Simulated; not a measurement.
Input file for the program:

Input:
```yaml
crystal:
  lattice:
    - [-2.7800137396, 2.7800137396, 2.3797058626]
    - [2.7800137396, -2.7800137396, 2.3797058626]
    - [2.7800137396, 2.7800137396, -2.3797058626]
  atoms:
    - { symbol: B, position: [0.25, 0.25, 0.0] }
    - { symbol: B, position: [0.75, 0.75, 0.0] }
    - { symbol: W, position: [0.6698678545, 0.8301321455, 0.5] }
    - { symbol: W, position: [0.3301321455, 0.1698678545, 0.5] }
    - { symbol: W, position: [0.8301321455, 0.3301321455, 0.1602642911] }
    - { symbol: W, position: [0.1698678545, 0.6698678545, 0.8397357089] }
kpoints:
  mp_grid: { grid: [11, 11, 11] }
  band_path:
    path:
      - [[0.0, 0.0, 0.0], [0.0, 0.0, 0.5], [-0.5, 0.5, 0.5], [0.0, 0.0, 0.0], [0.433186171, 0.433186171, -0.433186171]]  # Γ-X-M-Γ-Z
      - [[-0.433186171, 0.566813829, 0.433186171], [-0.5, 0.5, 0.5]]  # Z_0-M
      - [[0.0, 0.0, 0.5], [0.25, 0.25, 0.25], [0.0, 0.5, 0.0], [0.0, 0.0, 0.0]]  # X-P-N-Γ
    npoints: 14
hamiltonian:
  xc: r2scan
  pseudopotentials: { kind: paw }
scf:
  n_extra_bands: 12
  convergence: { dr2_threshold: 0.0000000001 }
  occupations: { method: gaussian, width: 0.05 }
checkpoint: { write: metal.run }
output:
  forces: true
  stress: true
  eigenvalues: true
  cutoff_correction: 700 eV
  dos:
    e_range: [-15.0, 12.0]
    de: 0.05
    nscf_kmesh: { grid: [17, 17, 17] }
    projected: { site_lists: { cell: [B, W] } }
```

Output (shortened):

```
Pseudopotential: B, paw, valence charge 3
Pseudopotential: W, paw, valence charge 14
Functional definition: r2SCAN
Crystal: 6 atoms, lattice volume = 73.566 Å³
Basis set: ecut = 500 eV, 1881 PW (Γ), exchange–correlation on 144×144×144 points (64 copies of the dense FFT grid, shifted against one another)
Bands: 43, of which v1, the nominal top of the filled ones, is band 31 counted from 1 (30 counted from 0)
Symmetry: 16 space group operations
Space group: I4/mcm (ITA 140), of the structure as read, at distance tolerance 4.2e-5 Å
k-points: 126 of 1331
SCF iter   1: F=—  HF=-41903.791627 eV  |F-HF|=—  |Δ(HF+E_count)|=         —  Δρ=9.13e-3  dr2=5.41e-2  dr2_τ=4.04e-1  ethr=1.77e-3  ⟨swp⟩=6.0  Hψ=22044  notcnv=0  defer=69
preconditioner: auto → Kerker (q_TF=auto, 2.652 Å⁻¹)
SCF iter   2: F=—  HF=-41903.902671 eV  |F-HF|=—  |Δ(HF+E_count)|=   1.11e-1  Δρ=5.65e-3  dr2=1.44e-2  dr2_τ=6.73e-4  ethr=8.72e-5  ⟨swp⟩=2.0  Hψ=9216  notcnv=0  defer=612
SCF iter   3: F=—  HF=-41903.905327 eV  |F-HF|=—  |Δ(HF+E_count)|=   2.66e-3  Δρ=7.96e-4  dr2=2.14e-4  dr2_τ=7.35e-5  ethr=2.33e-5  ⟨swp⟩=2.0  Hψ=6672  notcnv=0  defer=612
SCF iter   4: F=—  HF=-41903.905434 eV  |F-HF|=—  |Δ(HF+E_count)|=   1.07e-4  Δρ=2.34e-4  dr2=1.95e-5  dr2_τ=2.12e-6  ethr=3.46e-7  ⟨swp⟩=2.7  Hψ=8418  notcnv=0  defer=612
SCF iter   5: F=—  HF=-41903.905447 eV  |F-HF|=—  |Δ(HF+E_count)|=   1.23e-5  Δρ=2.96e-5  dr2=3.91e-7  dr2_τ=8.73e-8  ethr=3.15e-8  ⟨swp⟩=3.0  Hψ=8634  notcnv=0  defer=612
SCF iter   6: F=—  HF=-41903.905448 eV  |F-HF|=—  |Δ(HF+E_count)|=   1.42e-6  Δρ=4.16e-6  dr2=9.41e-9  dr2_τ=5.09e-9  ethr=6.31e-10  ⟨swp⟩=2.0  Hψ=6743  notcnv=0  defer=612
SCF iter   7: F=—  HF=-41903.905448 eV  |F-HF|=—  |Δ(HF+E_count)|=   3.44e-9  Δρ=1.05e-6  dr2=7.23e-10  dr2_τ=5.94e-11  ethr=1.52e-11  ⟨swp⟩=2.0  Hψ=6686  notcnv=0  defer=612
SCF iter   8: F=-41903.905448 eV  HF=-41903.905448 eV  |F-HF|=7.28e-12  |Δ(HF+E_count)|=  1.96e-10  Δρ=1.41e-7  dr2=1.25e-11  dr2_τ=1.97e-12  ethr=1.00e-12  ⟨swp⟩=10.6  Hψ=23955  notcnv=0
SCF 1 converged in 8 iterations: F = -41903.905448 eV  dr2 = 1.25e-11
NSCF: frozen V_eff on 115 k-points
NSCF: frozen V_eff on 405 k-points
SCF converged after 8 iterations
Free energy (F): -41903.905448 eV
Harris-Foulkes:  -41903.905448 eV  (|F-HF|=7.28e-12)
Internal energy: -41903.901693 eV  (E = F + TS)
E sigma→0 (E₀):  -41903.903571 eV
Entropy (-TS):   -0.003755 eV (-0.626 meV/atom)
Estimated correction to a cutoff of 700 eV: -0.015438 eV
Fermi energy:    21.668891 eV
--- Per-component energies (eV) ---
  E_band       = -353.665282
  E_kinetic    = 1905.389274
  E_local      = -2533.662207  (includes V_loc(G=0)·N_el)
  E_nonlocal   = 24.647178
  E_hartree    = 928.927004
  E_xc         = -1062.075028
  E_vxc        = -1126.589036  (∫ρ·V_xc dr)
  E_paw        = -34532.974719  (= ΣΔE_a)
  E_vpaw       = -538.992097  (= ΣTr[D̂ρ^β])
  E_aug_tail   = -0.000198  (compensation charges beyond the density's cutoff)
  E_vtau       = 57.687831  (kinetic-family band-sum trace: ∫τ·v_τ [+ j·A + Jᵃ·Aᵃ] dr)
  E_ewald      = -6631.764318
  E_core_change = -2.388679  (= ΣΔE_core)
  E_smearing   = -0.003755  (= −TS)
  E_closure    =  0.000000  (closes the sum)
  Σ components = -41903.905448   (vs F -41903.905448, Δ=0.00e0)
  [band-id]    e_kinetic+e_local+e_nonlocal+2·e_hartree+e_vxc+e_vpaw+e_augmentation_tail+e_vtau = -353.665247   (vs E_band -353.665282, Δ=3.50e-5)
--- Forces (eV/Å), atoms counted from 1 ---
  atom   1  B      0.00000000     0.00000000     0.00000000
  atom   2  B      0.00000000     0.00000000     0.00000000
  atom   3  W      0.00024345    -0.00024345     0.00000000
  atom   4  W     -0.00024345     0.00024345     0.00000000
  atom   5  W      0.00024345     0.00024345     0.00000000
  atom   6  W     -0.00024345    -0.00024345     0.00000000
  max |Σ_I F_I| component: 1.39e-16 eV/Å
--- Stress (GPa, compression-positive) ---
       -0.004406       0.000000       0.000000
        0.000000      -0.004406       0.000000
        0.000000       0.000000      -0.005554
  P = ⅓ Tr σ = -0.0048 GPa (-0.048 kbar)
--- Band table (eV; the first three rows and the last of 126) ---
  k-point 0: bands = ["-54.4067", "-54.3120", "-54.2336", "-54.2336", "-18.3878", "-18.3551", "-18.3551", "-18.2604", "-18.2604", "-18.1328", "-18.0752", "-17.7864", "-17.7347", "-17.4245", "-17.3946", "-17.3946", "8.6197", "12.8475", "15.3089", "16.7132", …
  k-point 1: bands = ["-54.4039", "-54.3125", "-54.2359", "-54.2336", "-18.3917", "-18.3655", "-18.3553", "-18.2619", "-18.2604", "-18.1162", "-18.0509", "-17.7998", "-17.7210", "-17.4271", "-17.4178", "-17.3960", "8.7249", "12.9125", "15.0998", "16.2891", …
  k-point 2: bands = ["-54.3961", "-54.3137", "-54.2426", "-54.2337", "-18.3918", "-18.3908", "-18.3557", "-18.2581", "-18.2580", "-18.0781", "-17.9998", "-17.8365", "-17.6849", "-17.4796", "-17.4352", "-17.4005", "9.0276", "13.1016", "14.7095", "15.8549", …
  k-point 125: bands = ["-54.3188", "-54.3160", "-54.2888", "-54.2635", "-18.6732", "-18.4413", "-18.3977", "-18.1608", "-18.1205", "-18.0889", "-17.7756", "-17.7656", "-17.5618", "-17.5611", "-17.5136", "-17.5079", "11.9017", "13.3640", "14.1950", "14.2001", …
```

Cost: roughly 4 core-minutes on shared cores.

The workflow started from a Materials Project entry (that database holds measured and hypothetical structures alike); the Crystallography Open Database files this formula in space group No. 140, but the cells were not matched. Its standing as an ambient phase is unchecked. The cell was relaxed with r²SCAN under the symmetry of its start; its stability against distortions is not shown here. No spin polarisation was allowed. Spin–orbit coupling is left out wherever it is not named.

Potentials: the later of the program's two PAW sets.

The program is a plane-wave DFT code.
